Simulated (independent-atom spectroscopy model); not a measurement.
## Y₂MgGa₂: ion backscattering

Material: Y₂MgGa₂, density 4.872 g/cm³ (from a DFT-relaxed cell). Simulated ion backscattering from a thin film (Rutherford cross sections with L'Ecuyer screening, mean atomic weights, no energy loss or resonances); ideal resolution, and atoms about as light as the ion give no peak.

Conditions: 3 MeV ⁷Li ions, scattering angle 160°.

```
energy (keV)  assignment  relative intensity  kinematic factor  cross section (b/sr)
         947          Mg                 4.1            0.3155                 0.168
        2028          Ga                62.8            0.6759                  1.29
        2207           Y               100.0            0.7358                  2.06
```

Q: How do the shares of the listed intensity compare with the atomic fractions?

A: Y: 59.9 % of the intensity, 40.0 % of the atoms; Ga: 37.6 % of the intensity, 40.0 % of the atoms; Mg: 2.4 % of the intensity, 20.0 % of the atoms. The Rutherford cross section grows roughly as Z².
